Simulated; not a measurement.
## Ce, first-principles data

Ce:
```xyz
1
Lattice="0.0000 2.2881 2.2881 2.2881 0.0000 2.2881 2.2881 2.2881 0.0000" Properties=species:S:1:pos:R:3 pbc="T T T"
Ce     0.0000     0.0000     0.0000
```

Space group Fm-3m (No. 225), fcc (Cu type); conventional cell a = b = c = 4.5763 Å, α = β = γ = 90.00°.

Method: DFT-PBEsol with PAW potentials. Geometry: relaxed at this level of theory. Other levels are named where they apply.

**Cell and energy**

```json
{
  "volume_per_atom": "23.96 Å³",
  "density": "9.71 g/cm³"
}
```

**Electronic structure**

```json
{
  "electronic_character": "metallic (no gap)",
  "Density of states at the Fermi level": "1.7 states/eV per atom (mean over ±0.08 eV)"
}
```

**Magnetism**

```json
{
 "magnetic_order": "non-magnetic (starting moments vanished)"
}
```

**Mechanics**

```json
{
  "Bulk modulus (Birch–Murnaghan fit)": "49.7 GPa",
  "Pressure derivative B′": "4.9",
  "Elastic constants (relaxed ions, GPa)": "C11 = 70.5, C12 = 38.4, C44 = 61.3",
  "mechanical_stability": "stable (all eigenvalues of C positive)",
  "hill_bulk_and_shear_moduli": "49.1 and 36.0 GPa",
  "Young's modulus": "86.8 GPa",
  "Poisson's ratio": "0.21",
  "debye_temperature_from_the_elastic_constants": "220 K"
}
```

Its a lies far below the measured 5.16 Å, which is that of γ-cerium, the fcc phase with local 4f moments. The non-magnetic state computed here corresponds to the collapsed α-cerium, also fcc, and its a is too short even for that phase.

The cell was relaxed with PBEsol under the symmetry of its start. The workflow began spin-polarised and lost its moments. The 4f shell is in the valence. No Hubbard U is applied. As this level gives no gap, shear constants depend on the k-mesh and smearing (Fermi–Dirac, 0.1 eV here). On the denser mesh and wider smearing of the elastic run this cell carries a stress of 0.4 GPa. Spin–orbit coupling is left out wherever it is not named.

Potentials: the later of the program's two PAW sets.
